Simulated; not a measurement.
Mg₂Sn in space group P6_3/mmc (No. 194; Mg on 2a, Mg on 2d, Sn on 2c) at seven volumes, LDA in a plane-wave PAW code, shape and atoms relaxed at each. One row is withheld.

```csv
V (Å³/atom),P (GPa)
19.694,5.74
20.343,3.52
20.992,1.62
21.641,0.01
22.291,-1.37
22.940,?
23.589,-3.53
```

Fit the shown pressures and predict the withheld one.

P = (3/2)B₀(x^(7/2) − x^(5/2))[1 + (3/4)(B′ − 4)(x − 1)] with x = (V₀/V)^(2/3). Least squares on the six rows gives V₀ = 21.645 Å³/atom, B₀ = 49.5 GPa, B′ = 4.35. At V = 22.940, x = 0.9620 and P = -2.54 GPa. The run itself gave -2.53 GPa.

The first step of the workflow began from a Materials Project structure, measured or hypothetical; the Crystallography Open Database copy checked does not list it. The cell is of the ordered Ni₂In type, known as a high-pressure structure among the Mg₂X compounds. It is not the ambient phase of Mg₂Sn, which is cubic antifluorite (No. 225). The cell was relaxed with LDA under the symmetry of its start; of distortions, only those at the zone centre were tested. Scalar-relativistic: spin–orbit coupling is off unless named, which matters more the heavier the elements.

Potentials: the later of the program's two PAW sets.
